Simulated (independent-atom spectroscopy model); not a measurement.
Calculated thin-foil intensities (RBEB ionisation, xraylib yields and rates) for an ideal detector. Only a fixed set of main lines is modelled (Kα, Kβ; from Sc Lℓ, Lη, Lα, Lβ1-4,6,15, Lγ1-3; from Gd Mα and Mβ, which are rough), and Siegbahn partners within 80 eV are merged at their weighted mean. Lines under 0.5 % are left out. Conditions: 80 keV beam, spectrum up to 20 keV.

Question: Which composition gives this spectrum?

| energy (keV) | relative intensity |
| --- | --- |
| 0.183 | 9.8 |
| 0.743 | 7.4 |
| 0.760 | 1.9 |
| 0.851 | 100.0 |
| 0.868 | 27.5 |
| 0.940 | 5.3 |
| 1.582 | 78.3 |
| 1.633 | 21.7 |
| 6.753 | 1.6 |
| 7.472 | 88.2 |
| 7.650 | 36.2 |
| 8.265 | 12.0 |
| 8.607 | 2.9 |
| 8.709 | 15.3 |
| 8.847 | 3.8 |
| 9.048 | 6.2 |
| 10.144 | 2.8 |
| 10.490 | 1.7 |

In this model the signal per atom, relative to the largest, is 0.188 for the peak at 0.183, 0.548 for the peak at 0.851, 1.00 for the peak at 1.582.

A. Lu₅Ni₁₉B₆
B. Lu₂Ni₃B₆
C. Lu₂Ni₂₁B₆
D. Lu₃Ni₇B₂

Answer: D. Assignments: 0.183 B Kα1,2, 0.743 Ni Lℓ, 0.760 Ni Lη, 0.851 Ni Lα1,2, 0.868 Ni Lβ1, 0.940 Ni Lβ3,4, 1.582 Lu Mα1,2, 1.633 Lu Mβ, 6.753 Lu Lℓ, 7.472 Ni Kα1,2, 7.650 Lu Lα1,2, 8.265 Ni Kβ1,3, 8.607 Lu Lβ4, 8.709 Lu Lβ1, 8.847 Lu Lβ3, 9.048 Lu Lβ2,15, 10.144 Lu Lγ1, 10.490 Lu Lγ2,3. Intensity over signal per atom gives B 9.8/0.188 ≈ 52, Ni 100.0/0.548 ≈ 180, Lu 78.3/1.00 ≈ 78, in the ratio 2 : 7 : 3.
